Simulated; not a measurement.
Pr: computed property card

Pr:
```cif
data_Pr4
_chemical_formula_sum 'Pr4'
_space_group_name_H-M_alt 'P 1'
_space_group_IT_number 1
_cell_length_a 3.02643
_cell_length_b 3.02643
_cell_length_c 10.75696
_cell_angle_alpha 90.000
_cell_angle_beta 90.000
_cell_angle_gamma 120.000
loop_
_space_group_symop_operation_xyz
  'x, y, z'
loop_
_atom_site_label
_atom_site_type_symbol
_atom_site_fract_x
_atom_site_fract_y
_atom_site_fract_z
_atom_site_occupancy
Pr1 Pr 0.00000 0.00000 0.00000 1
Pr2 Pr 0.00000 0.00000 0.50000 1
Pr3 Pr 0.33333 0.66667 0.25000 1
Pr4 Pr 0.66667 0.33333 0.75000 1
```
Starting moments (μB, in the order of the atoms Pr Pr Pr Pr): 1.9 1.9 -1.8 -1.8.

Space group P6_3/mmc (No. 194), dhcp (α-La type); conventional cell a = b = 3.0264 Å, c = 10.7570 Å, α = β = 90.00°, γ = 120.00°.

Method: the unnamed program at the LDA level (PAW). The cell and atoms are relaxed at this level. Other levels are named where they apply.

**Cell and energy**

```json
{
 "volume_per_atom": "21.33 Å³",
 "density": "10.97 g/cm³"
}
```

**Electronic structure**

```json
{
  "electronic_character": "metallic (no gap)",
  "Density of states at the Fermi level": "7.6 states/eV per atom (mean over ±0.08 eV)"
}
```

**Magnetism**

```json
{
 "magnetic_order": "ferrimagnetic (nearly compensated)",
 "net_moment": "0.05 μB per atom"
}
```

Its axis ratio c/a = 3.55 departs by over 6 % from that of the usual cell of this phase: another minimum, or an error of the functional. Symmetry was held in the LDA relaxation; its stability against distortions is not shown here. The final state is ferrimagnetic, with opposite moments on the two inequivalent kinds of site, chosen from 3 collinear starts compared on coarse meshes (ties went to the first, and starts can fall back to one state), not a proven ground state. The volume lies over 15 % below that of the usual cell of this phase: another minimum, or an error of the functional. Caveat: open 4f shells can settle in a state that is not the lowest. The program gave a warning on the electronic state, which may not be the lowest. No Hubbard U is applied. Axis ratios of metals converge slowly with the k-mesh, so a and c are less sure than the volume. Spin–orbit coupling is left out wherever it is not named.

Potentials: the later of the program's two PAW sets.
